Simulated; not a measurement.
hypothetical InSb (space group P3_121)

```
CELL_PARAMETERS angstrom
      4.58686     0.00000     0.00000
     -2.29343     3.97234     0.00000
      0.00000     0.00000    10.02268
ATOMIC_POSITIONS crystal
  In 0.00000 0.44285 0.16667
  In 0.55715 0.55715 0.50000
  In 0.44285 0.00000 0.83333
  Sb 0.00000 0.46273 0.66667
  Sb 0.53727 0.53727 0.00000
  Sb 0.46273 0.00000 0.33333
```

The slice is a (0001) plane (indices of the conventional cell) through the point (0.537, 0.537, 0.000) (fractional), spanned by u = [110] and v = [1 -1 0] in vectors of this cell: u (4.59 Å) and v (7.94 Å, at 90° to u). It covers one period; positions are fractions (u, v).

Method: PBEsol (plane waves to 420 eV, PAW, scalar-relativistic). k mesh 12×12×5. These are valence fields of a PAW run, semicore shells included where kept as valence: close to a nucleus they are smooth pseudo fields. At this level the bands of this phase overlap by about 0.33 eV on this k mesh, so it has no gap. InSb was placed on the given prototype; in this space group it isn't among the measured cells at hand, so it is a hypothetical phase, unless it forms under other conditions; the measured ambient cells at hand have space group No. 216. InSb was relaxed with its symmetry unable to fall. Spin-orbit coupling is left out, though Sb is heavy.

### Question
Predict the map of the electrostatic potential energy of an electron, from the cell's mean on the slice.

### Answer
```
v \ u  0.00  0.14   0.29  0.43  0.57   0.71  0.86
-----  ----  ----  -----  ----  ----  -----  ----
0.92      x     x    4.1   7.0   6.9    3.8     x
0.83    1.4   3.6    6.0   6.6   6.2    5.5   3.5
0.75    5.8   5.5    5.8   6.0   5.6    5.6   6.0
0.67    6.5   5.8    4.8   2.1   2.1    5.1   6.5
0.58    7.1   6.1  <-1.0     x     x  <-1.0   6.3
0.50    7.4   5.7      x     x     x      x   5.8
0.42    7.1   6.1  <-1.0     x     x  <-1.0   6.3
0.33    6.5   5.8    4.8   2.1   2.1    5.1   6.5
0.25    5.8   5.5    5.8   6.0   5.6    5.6   6.0
0.17    1.4   3.6    6.0   6.6   6.2    5.5   3.5
0.08      x     x    4.1   7.0   6.9    3.8     x
0.00      x     x    1.7   7.1   7.1    1.5     x
```

Values: electrostatic potential energy of an electron, from the cell's mean, in eV. Points within 1 Å of a nucleus are blanked (x), as the pseudised field means little there. Values under -1 eV are set to -1. The zero, the cell's mean, hangs on the PAW cores.
